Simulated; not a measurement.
SrAg₅:
```xyz
6
Lattice="5.7542 0.0000 0.0000 -2.8771 4.9832 0.0000 0.0000 0.0000 4.6695" Properties=species:S:1:pos:R:3 pbc="T T T"
Sr     0.0000     0.0000     0.0000
Ag     2.8771     1.6611     0.0000
Ag     0.0000     3.3222     0.0000
Ag     2.8771     0.0000     2.3348
Ag     1.4385     2.4916     2.3348
Ag    -1.4385     2.4916     2.3348
```

Relaxed with PBE. Special points in fractions of this cell's reciprocal vectors: Γ (0.000, 0.000, 0.000); M (0.500, 0.000, 0.000); K (0.333, 0.333, 0.000); A (0.000, 0.000, 0.500); L (0.500, 0.000, 0.500); H (0.333, 0.333, 0.500).

List the band energies nearest the Fermi level at these points for plane-wave PAW PBE with spin–orbit coupling.

In eV from the Fermi level; about four levels below and three above (degenerate sets whole), none deeper than 8.9 eV; points with the same levels are listed once.

```tsv
k	below	above
Γ	-2.84 -2.84 -0.37 -0.37	0.38 0.38 0.51 0.51
M	-0.38 -0.38 -0.16 -0.16	1.56 1.56 2.37 2.37
K	-2.96 -2.96 -2.34 -2.34	1.77 1.77 2.29 2.29
A	-2.91 -2.91 -2.90 -2.90	0.25 0.25 0.34 0.34
L	-1.97 -1.97 -1.47 -1.47	1.14 1.14 1.17 1.17
H	-0.09 -0.09 -0.01 -0.01	3.52 3.52 3.53 3.53
```

Space group P6/mmm. The workflow started from a Materials Project entry (that database holds measured and hypothetical structures alike); the Crystallography Open Database files this formula in space group No. 191, but the cells were not matched. Its standing as an ambient phase is unchecked. The cell was relaxed with PBE under the symmetry of its start; of distortions, only those at the zone centre were tested. The run is not spin-polarised.

Potentials: the later of the program's two PAW sets.
